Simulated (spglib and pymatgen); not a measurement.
Total pair distribution g(r) of the ideal crystal, all pairs weighted alike, broadened by a Gaussian of σ = 0.08 Å:

(r (Å), g(r)): (1.9, 0.00); (2.0, 0.01); (2.1, 0.52); (2.2, 3.85); (2.3, 5.98); (2.4, 1.95); (2.5, 0.13); (2.6, 0.00); (2.7, 0.01); (2.8, 0.25); (2.9, 0.87); (3.0, 0.65); (3.1, 0.10); (3.2, 0.00); (3.3, 0.03); (3.4, 0.32); (3.5, 0.66); (3.6, 0.34); (3.7, 0.65); (3.8, 2.00); (3.9, 2.51); (4.0, 2.06); (4.1, 1.02); (4.2, 0.19); (4.3, 0.33); (4.4, 1.50); (4.5, 1.78); (4.6, 1.07); (4.7, 2.04); (4.8, 1.46); (4.9, 0.36); (5.0, 0.56); (5.1, 0.52); (5.2, 0.54); (5.3, 1.14); (5.4, 0.60); (5.5, 0.07); (5.6, 0.00); (5.7, 0.10); (5.8, 0.79); (5.9, 1.71); (6.0, 1.65)

Q: Pick the candidate that matches the pair distribution.
A) SiC, F-43m (No. 216), a = b = c = 4.3540 Å, α = β = γ = 90.00°
B) Mg2Si, Fm-3m (No. 225), a = b = c = 6.3396 Å, α = β = γ = 90.00°
C) Si2Mo, I4/mmm (No. 139), a = b = 3.2043 Å, c = 7.8162 Å, α = β = γ = 90.00°
D) SiSe2, Ibam (No. 72), a = 6.2240 Å, b = 10.0204 Å, c = 5.8709 Å, α = β = γ = 90.00°

A: D, SiSe2, Ibam (No. 72), a = 6.2240 Å, b = 10.0204 Å, c = 5.8709 Å, α = β = γ = 90.00°

Other candidates: Mg2Si, DFT-relaxed, Materials Project mp-1367; SiC, DFT-relaxed, Materials Project mp-8062; Si2Mo, DFT-relaxed, Materials Project mp-2592.

Coordinates from mp-568264 of the Materials Project (computed, not measured). Analysis: spglib and pymatgen, 0.01 Å.
